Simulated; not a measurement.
Input file for the program:

Input:
```yaml
crystal:
  lattice:
    - [1.54579, -4.70029, 0.0]
    - [1.54579, 4.70029, 0.0]
    - [0.0, 0.0, 3.87962]
  atoms:
    - { symbol: Al, position: [0.639, 0.361, 0.25] }
    - { symbol: Pd, position: [0.918, 0.082, 0.25] }
    - { symbol: Al, position: [0.361, 0.639, 0.75] }
    - { symbol: Pd, position: [0.082, 0.918, 0.75] }
kpoints:
  mp_grid: { grid: [11, 11, 9] }
basis: { xc_grid: 2 }
hamiltonian:
  xc: pbesol
  pseudopotentials: { kind: paw }
scf:
  occupations: { method: gaussian, width: 0.1 }
relax:
  f_tol: 0.02
  max_steps: 150
  cell: {}
output: { eigenvalues: true }
```

Output (shortened):

```
Pseudopotential: Al, paw, valence charge 3
Pseudopotential: Pd, paw, valence charge 18
Functional definition: PBEsol
Crystal: 4 atoms, lattice volume = 56.376 Å³
Basis set: ecut = 420 eV, 1103 PW (Γ), exchange–correlation on 72×72×54 points (8 copies of the dense FFT grid, shifted against one another)
Bands: 26, of which v1, the nominal top of the filled ones, is band 21 counted from 1 (20 counted from 0)
Symmetry: 8 space group operations
Space group: Cmcm (ITA 63), of the structure as read, at distance tolerance 3.8e-5 Å
k-points: 180 of 1089
SCF 1 converged in 6 iterations: F = -14864.504131 eV  dr2 = 5.76e-8
relax step   1: F+E_penalty+E_count = -14864.50413131 eV  Δ(F+E_penalty+E_count) = +0.000e0 eV  max|allowed force component| = 2.645e0 eV/Å  Δτ_max = 0.0000 Å  P = +17.099 GPa  Ω = 56.376 Å³  (6 SCF iters, dr2 threshold 1.00e-7 eV, accepted)
Crystal: 4 atoms, lattice volume = 59.403 Å³
Basis set: ecut = 420 eV, 1145 PW (Γ), exchange–correlation on 72×72×54 points (8 copies of the dense FFT grid, shifted against one another)
SCF 2 converged in 7 iterations: F = -14865.133801 eV  dr2 = 2.54e-8
relax step   2: F+E_penalty+E_count = -14865.13380056 eV  Δ(F+E_penalty+E_count) = -6.297e-1 eV  max|allowed force component| = 5.611e-1 eV/Å  Δτ_max = 0.0772 Å  P = +1.656 GPa  Ω = 59.403 Å³  energy of the carried Pulay correction = -1.109e-3 eV  (7 SCF …
Crystal: 4 atoms, lattice volume = 58.760 Å³
Basis set: ecut = 420 eV, 1123 PW (Γ), exchange–correlation on 72×72×54 points (8 copies of the dense FFT grid, shifted against one another)
SCF 3 converged in 6 iterations: F = -14865.303038 eV  dr2 = 2.90e-8
relax step   3: F+E_penalty+E_count = -14865.30303753 eV  Δ(F+E_penalty+E_count) = -1.692e-1 eV  max|allowed force component| = 4.755e-2 eV/Å  Δτ_max = 0.0236 Å  P = +0.739 GPa  Ω = 58.760 Å³  energy of the carried Pulay correction = -8.781e-4 eV  (6 SCF …
Crystal: 4 atoms, lattice volume = 57.977 Å³
Basis set: ecut = 420 eV, 1139 PW (Γ), exchange–correlation on 72×72×54 points (8 copies of the dense FFT grid, shifted against one another)
the search or the solves at the SCF's close seem to have found levels that the self-consistency loop had missed (the run counts 1) …
SCF 4 converged in 6 iterations: F = -14865.336155 eV  dr2 = 3.80e-7
relax step   4: F+E_penalty+E_count = -14865.33615529 eV  Δ(F+E_penalty+E_count) = -3.312e-2 eV  max|allowed force component| = 4.936e-2 eV/Å  Δτ_max = 0.0528 Å  P = +1.315 GPa  Ω = 57.977 Å³  energy of the carried Pulay correction = -5.938e-4 eV  (6 SCF …
Crystal: 4 atoms, lattice volume = 59.331 Å³
Basis set: ecut = 420 eV, 1147 PW (Γ), exchange–correlation on 72×72×54 points (8 copies of the dense FFT grid, shifted against one another)
SCF 5 converged in 6 iterations: F = -14865.336589 eV  dr2 = 2.57e-8
relax step   5: F+E_penalty+E_count = -14865.33658908 eV  Δ(F+E_penalty+E_count) = -4.338e-4 eV  max|allowed force component| = 6.510e-2 eV/Å  Δτ_max = 0.0118 Å  P = -1.775 GPa  Ω = 59.331 Å³  energy of the carried Pulay correction = -1.083e-3 eV  (6 SCF …
Crystal: 4 atoms, lattice volume = 58.491 Å³
the search or the solves at the SCF's close seem to have found levels that the self-consistency loop had missed (the run counts 1) …
SCF 6 converged in 6 iterations: F = -14865.350926 eV  dr2 = 1.49e-8
relax step   6: F+E_penalty+E_count = -14865.35092572 eV  Δ(F+E_penalty+E_count) = -1.434e-2 eV  max|allowed force component| = 2.696e-2 eV/Å  Δτ_max = 0.0071 Å  P = +0.158 GPa  Ω = 58.491 Å³  energy of the carried Pulay correction = -7.808e-4 eV  (6 SCF …
Crystal: 4 atoms, lattice volume = 58.558 Å³
the search or the solves at the SCF's close seem to have found levels that the self-consistency loop had missed (the run counts 1) …
SCF 7 converged in 6 iterations: F = -14865.351102 eV  dr2 = 1.72e-9
relax step   7: F+E_penalty+E_count = -14865.35110204 eV  Δ(F+E_penalty+E_count) = -1.763e-4 eV  max|allowed force component| = 2.646e-3 eV/Å  Δτ_max = 0.0037 Å  P = -0.025 GPa  Ω = 58.558 Å³  energy of the carried Pulay correction = -8.052e-4 eV  (6 SCF …
Crystal: 4 atoms, lattice volume = 58.547 Å³
SCF 8 converged in 6 iterations: F = -14865.351109 eV  dr2 = 4.53e-12
relax step   8: F+E_penalty+E_count = -14865.35110864 eV  Δ(F+E_penalty+E_count) = -6.597e-6 eV  max|allowed force component| = 1.001e-3 eV/Å  Δτ_max = 0.0003 Å  P = +0.006 GPa  Ω = 58.547 Å³  energy of the carried Pulay correction = -8.013e-4 eV  (6 SCF …
Crystal: 4 atoms, lattice volume = 58.547 Å³
Basis set: ecut = 420 eV, 1147 PW (Γ), exchange–correlation on 72×72×60 points (8 copies of the dense FFT grid, shifted against one another)
SCF 9 converged in 6 iterations: F = -14865.356214 eV  dr2 = 3.39e-12
relax step   9: F+E_penalty+E_count = -14865.35621400 eV  Δ(F+E_penalty+E_count) = -5.105e-3 eV  max|allowed force component| = 1.206e-3 eV/Å  Δτ_max = 0.0000 Å  P = +0.183 GPa  Ω = 58.547 Å³  stress off target by 3.92e-1 GPa  SCF on the basis re-selected at …
Crystal: 4 atoms, lattice volume = 58.608 Å³
SCF 10 converged in 6 iterations: F = -14865.356330 eV  dr2 = 1.25e-10
relax step  10: F+E_penalty+E_count = -14865.35633028 eV  Δ(F+E_penalty+E_count) = -1.163e-4 eV  max|allowed force component| = 3.437e-3 eV/Å  Δτ_max = 0.0016 Å  P = -0.008 GPa  Ω = 58.608 Å³  energy of the carried Pulay correction = -1.877e-5 eV  (6 SCF …
Crystal: 4 atoms, lattice volume = 58.608 Å³
SCF 11 converged in 8 iterations: F = -14865.356347 eV  dr2 = 3.50e-15
relax step  11: F+E_penalty+E_count = -14865.35634694 eV  Δ(F+E_penalty+E_count) = -1.666e-5 eV  max|allowed force component| = 3.450e-3 eV/Å  Δτ_max = 0.0000 Å  P = -0.009 GPa  Ω = 58.608 Å³  stress off target by 4.03e-2 GPa  SCF on the basis re-selected at …
SCF converged after 8 iterations
Stability not checked: this state was not tested for a lower state beside it, because too few of the mixer's solves of this state at the end of the SCF gave a …
Free energy (F): -14865.356347 eV
Harris-Foulkes:  -14865.356347 eV  (|F-HF|=1.82e-12)
Internal energy: -14865.347213 eV  (E = F + TS)
E sigma→0 (E₀):  -14865.351780 eV
Entropy (-TS):   -0.009134 eV (-2.284 meV/atom)
Fermi energy:    14.907104 eV
--- Per-component energies (eV) ---
  E_band       = -429.183320
  E_kinetic    = 1079.232702
  E_local      = -5245.754408  (includes V_loc(G=0)·N_el)
  E_nonlocal   = 455.679332
  E_hartree    = 2216.960377
  E_xc         = -417.761713
  E_vxc        = -485.483789  (∫ρ·V_xc dr)
  E_paw        = -8278.929060  (= ΣΔE_a)
  E_vpaw       = -666.778321  (= ΣTr[D̂ρ^β])
  E_aug_tail   = 0.000408  (compensation charges beyond the density's cutoff)
  E_ewald      = -4675.418175
  E_core_change = 0.643326  (= ΣΔE_core)
  E_smearing   = -0.009134  (= −TS)
  E_closure    =  0.000000  (closes the sum)
  Σ components = -14865.356347   (vs F -14865.356347, Δ=0.00e0)
--- Forces (eV/Å), atoms counted from 1 ---
  atom   1  Al     0.00000000     0.00126936     0.00000000
  atom   2  Pd     0.00000000     0.00345045     0.00000000
  atom   3  Al     0.00000000    -0.00126936     0.00000000
  atom   4  Pd     0.00000000    -0.00345045     0.00000000
  max |Σ_I F_I| component: 0.00e0 eV/Å
--- Stress (GPa, compression-positive) ---
        0.037991       0.000000       0.000000
        0.000000      -0.024548       0.000000
        0.000000       0.000000      -0.040280
  P = ⅓ Tr σ = -0.0089 GPa (-0.089 kbar)
--- Band table (eV; the first three rows and the last of 180) ---
  k-point 0: bands = ["-70.1564", "-70.1393", "-36.0035", "-35.9357", "-35.8897", "-35.8596", "-35.7947", "-35.7775", "4.6699", "7.7180", "9.6092", "9.8463", "10.0160", "10.6405", "11.9344", "12.2046", "12.2639", "12.4968", "12.5396", "12.9264", "13.0228", …
  k-point 1: bands = ["-70.1558", "-70.1399", "-36.0027", "-35.9409", "-35.8857", "-35.8593", "-35.7942", "-35.7780", "4.7834", "7.7522", "9.6237", "9.8669", "9.9834", "10.5926", "11.9079", "12.1956", "12.2100", "12.3993", "12.5318", "12.5925", "13.0024", …
  k-point 2: bands = ["-70.1544", "-70.1413", "-36.0004", "-35.9526", "-35.8776", "-35.8587", "-35.7927", "-35.7795", "5.1182", "7.7961", "9.6561", "9.7742", "10.0211", "10.4661", "11.5444", "11.8550", "12.0695", "12.1812", "12.6096", "12.6761", "12.9638", …
  k-point 179: bands = ["-70.1493", "-70.1464", "-35.9899", "-35.9799", "-35.8621", "-35.8592", "-35.7876", "-35.7846", "7.3595", "7.9372", "8.2913", "8.8850", "10.0951", "10.1392", "10.6837", "10.9555", "11.8981", "11.9483", "12.6444", "12.6641", "12.7152", …
--- Relaxed structure (9 steps of the walk, 9 accepted, 2 SCFs on fresh bases) ---
  F+E_penalty+E_count = -14865.35634694 eV   max|allowed force component| = 3.450e-3 eV/Å   (the final SCF, on the basis selected at the relaxed cell)
  cell:  # Å, volume = 58.6083 Å³
    - [1.398181566945289, -4.940228531820442, 0.0]
    - [1.398181566945289, 4.940228531820442, 0.0]
    - [0.0, 0.0, 4.242470295640961]
  atoms:
    - { symbol: Al, position: [0.6502646701623107, 0.34973532983768935, 0.24999999999999997] }
    - { symbol: Pd, position: [0.9096925661173616, 0.0903074338826384, 0.24999999999999997] }
    - { symbol: Al, position: [0.34973532983768935, 0.6502646701623107, 0.75] }
    - { symbol: Pd, position: [0.0903074338826384, 0.9096925661173616, 0.75] }
```

Cost: roughly 2.5 core-minutes on shared cores.

The start of the workflow was typed in or built on a structure type; neither database checked (COD, Materials Project) lists it. Its standing as an ambient phase is unchecked. Symmetry was held in the PBEsol relaxation; its stability against distortions is not shown here. The run is not spin-polarised. Spin–orbit coupling is left out wherever it is not named.

Potentials: the later of the program's two PAW sets.

The program is a plane-wave DFT code.
